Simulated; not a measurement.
# ThTe (wurtzite structure)

Computed with an electronic-structure code (plane waves, PAW, 420 eV cutoff): PBEsol, scalar-relativistic, no spin polarisation, 10×10×4 k-mesh, Gaussian smearing of 0.05 eV; PAW files: the program's generated set soft_2.

```cif
data_structure
_symmetry_space_group_name_H-M 'P6_3mc'
_symmetry_Int_Tables_number 186
_cell_length_a 4.0192
_cell_length_b 4.0192
_cell_length_c 10.5490
_cell_angle_alpha 90.000
_cell_angle_beta 90.000
_cell_angle_gamma 120.000
_cell_volume 147.58
loop_
_atom_site_label
_atom_site_type_symbol
_atom_site_symmetry_multiplicity
_atom_site_Wyckoff_symbol
_atom_site_fract_x
_atom_site_fract_y
_atom_site_fract_z
_atom_site_occupancy
Th1 Th 2 b 0.66667 0.33333 0.96057 1
Te1 Te 2 b 0.66667 0.33333 0.66463 1
```

This is a trial structure; measured cells of the compound in the Crystallography Open Database are in space group Pm-3m.

The pressure at this geometry is -3.3 GPa.

**Question.** Which orbitals carry the states at the Fermi level, and how many states are there?

**Answer.** Within 0.1 eV of it: Th 6d 66 %, Th 5f 21 % (shares among the projected shells; no valence p shell of Th is among them). The Fermi level sits on a steep edge: the density of states is 1.3, 2.6 and 5.4 states/eV per cell at −0.1, 0 and +0.1 eV.

Density of states (tetrahedra, averaged over 0.4 eV; states/eV per cell of 4 atoms; energy in eV from the Fermi level; projections on Löwdin-orthogonalised atomic orbitals, summed over sites):

```tsv
E	total	Th 5f	Th 6d	Te 5p	Th 7s	Th 6p
-4.85	0.2	0.0	0.0	0.1	0.1	0.0
-4.45	1.4	0.0	0.3	0.8	0.2	0.0
-4.05	6.2	0.1	1.3	3.8	0.7	0.1
-3.65	2.5	0.1	0.7	1.5	0.2	0.0
-3.25	4.8	0.2	1.2	3.2	0.1	0.1
-2.85	3.2	0.1	0.6	2.2	0.2	0.1
-2.45	3.4	0.1	0.7	2.3	0.1	0.1
-2.05	3.6	0.2	0.9	2.4	0.1	0.0
-1.65	3.4	0.3	0.8	2.3	0.0	0.0
-1.25	1.5	0.1	0.5	0.8	0.0	0.0
-0.85	4.0	0.2	2.7	0.5	0.4	0.0
-0.45	4.5	0.4	2.8	0.6	0.5	0.1
-0.05	2.8	0.5	1.8	0.2	0.2	0.0
0.35	5.9	1.7	3.3	0.3	0.3	0.0
0.75	5.4	3.0	1.7	0.2	0.2	0.0
1.15	20.2	16.4	2.8	0.2	0.2	0.0
1.55	21.5	18.9	1.8	0.2	0.1	0.0
1.95	24.9	21.1	2.9	0.4	0.1	0.0
2.35	1.8	1.0	0.8	0.0	0.0	0.0
2.75	4.3	1.8	1.9	0.5	0.0	0.0
```

A formal count (Th⁴⁺, Te²⁻) leaves 2 electrons a formula unit beyond the anions' closed shells. They go into the bands above the anion p states, which fits the metal found.

For elements this heavy, spin–orbit coupling would shift levels and gaps; it isn't included here.

The PBEsol single point behind this (4 atoms in its input) took 24 s of wall time on 4 threads (processor not recorded). The program was a development build.
